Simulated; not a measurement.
Data:

CsCl:
```cif
data_ClCs
_chemical_formula_sum 'Cs1 Cl1'
_space_group_name_H-M_alt 'Pm-3m'
_space_group_IT_number 221
_space_group_name_Hall '-P 4 2 3'
_cell_length_a 4.14041
_cell_length_b 4.14041
_cell_length_c 4.14041
_cell_angle_alpha 90.000
_cell_angle_beta 90.000
_cell_angle_gamma 90.000
loop_
_atom_site_label
_atom_site_type_symbol
_atom_site_symmetry_multiplicity
_atom_site_Wyckoff_symbol
_atom_site_fract_x
_atom_site_fract_y
_atom_site_fract_z
_atom_site_occupancy
Cs1 Cs 1 a 0.00000 0.00000 0.00000 1
Cl1 Cl 1 b 0.50000 0.50000 0.50000 1
```

This is the r²SCAN-relaxed structure.

### Question
All from r²SCAN (plane waves, PAW), unless another level is named. Predict the Bader charges.

### Answer
Cs +0.85, Cl -0.85 e.

Symmetry was held in the r²SCAN relaxation. Spin–orbit coupling is left out wherever it is not named.

Potentials: the later of the program's two PAW sets.
